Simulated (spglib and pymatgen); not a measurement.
Be2C in Fm-3m

Space group Fm-3m (No. 225); a = 4.325 Å, b = 4.325 Å, c = 4.325 Å, α = 90.00°, β = 90.00°, γ = 90.00°

| atom | site | symmetry | x | y | z |
|---|---|---|---|---|---|
| Be | 8c | -43m | 0.2500 | 0.2500 | 0.2500 |
| C | 4a | m-3m | 0.0000 | 0.0000 | 0.0000 |

Problem. List all atoms of the conventional cell.

Solution. 12 atoms, in fractional coordinates:

| atom | x | y | z |
|---|---|---|---|
| Be | 0.2500 | 0.2500 | 0.2500 |
| Be | 0.2500 | 0.2500 | 0.7500 |
| Be | 0.2500 | 0.7500 | 0.2500 |
| Be | 0.2500 | 0.7500 | 0.7500 |
| Be | 0.7500 | 0.2500 | 0.2500 |
| Be | 0.7500 | 0.2500 | 0.7500 |
| Be | 0.7500 | 0.7500 | 0.2500 |
| Be | 0.7500 | 0.7500 | 0.7500 |
| C | 0.0000 | 0.0000 | 0.0000 |
| C | 0.0000 | 0.5000 | 0.5000 |
| C | 0.5000 | 0.0000 | 0.5000 |
| C | 0.5000 | 0.5000 | 0.0000 |

Structure: Materials Project mp-1569, relaxed with DFT. (spglib and pymatgen; tolerance 0.01 Å.)
